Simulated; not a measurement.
AlN:
```xyz
2
Lattice="0.0000 2.1886 2.1886 2.1886 0.0000 2.1886 2.1886 2.1886 0.0000" Properties=species:S:1:pos:R:3 pbc="T T T"
Al     0.0000     0.0000     0.0000
N      1.0943     1.0943     1.0943
```

Cartesian axes are those of the cell as given.

Give the high-frequency dielectric tensor and the Born effective charge tensors of the independent atoms from DFPT, DFT-PBEsol with PAW potentials.


ε∞:
```
4.65  0.00  0.00
0.00  4.65  0.00
0.00  0.00  4.65
```
Z* of atom 1 (Al), rows: field, columns: displacement, in e:
```
2.55  0.00  0.00
0.00  2.55  0.00
0.00  0.00  2.55
```
Z* of atom 2 (N), rows: field, columns: displacement, in e:
```
-2.55   0.00   0.00
 0.00  -2.55   0.00
 0.00   0.00  -2.55
```

Space group F-43m (zinc blende). Symmetry was held in the PBEsol relaxation.

Potentials: the earlier of the program's two PAW sets. The files were generated under PBE; for other functionals the program regenerates the frozen cores, and for LDA and PBEsol the local potential too.
